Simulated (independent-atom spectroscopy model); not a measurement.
## X-ray reflectivity of ZrO₂ / Nb / CoSi₂ / SrTiO₃

Calculated: specular X-ray reflectivity by Parratt recursion with Névot-Croce roughness and Henke factors; no beam divergence or background; θ is the grazing angle of incidence, not 2θ. Photon energy 6930.3 eV; layers from the top.

| layer | density (g/cm³) | thickness (nm) | roughness of its top (nm) |
| --- | --- | --- | --- |
| ZrO₂ | 4.95 | 1.78 | 0.59 |
| Nb | 8.46 | 19 | 0.59 |
| CoSi₂ | 4.32 | 23.8 | 0.87 |
| SrTiO₃ | 5.12 | substrate | 0.93 |

(θ (°), log₁₀ R): (0.080, -0.01), (0.110, -0.02), (0.140, -0.02), (0.170, -0.02), (0.200, -0.03), (0.230, -0.04), (0.260, -0.04), (0.290, -0.05), (0.320, -0.06), (0.350, -0.08), (0.380, -0.10), (0.410, -0.13), (0.440, -0.20), (0.470, -0.36), (0.500, -0.80), (0.530, -1.29), (0.560, -1.23), (0.590, -1.18), (0.620, -1.32), (0.650, -1.74), (0.680, -2.31), (0.710, -2.21), (0.740, -2.07), (0.770, -2.00), (0.800, -2.03), (0.830, -2.28), (0.860, -2.81), (0.890, -3.27), (0.920, -3.09), (0.950, -2.91), (0.980, -2.77), (1.010, -2.76), (1.040, -2.96), (1.070, -3.44), (1.100, -4.12), (1.130, -4.23), (1.160, -3.91), (1.190, -3.61), (1.220, -3.50), (1.250, -3.63)

The reflectivity stays below one half from 0.47° on. Away from its ends the grid shows 4 minima deeper than 0.02 in log₁₀ R, and log₁₀ R is -3.6 at 1.25°. Above the critical angle this step would barely resolve the fastest fringes.
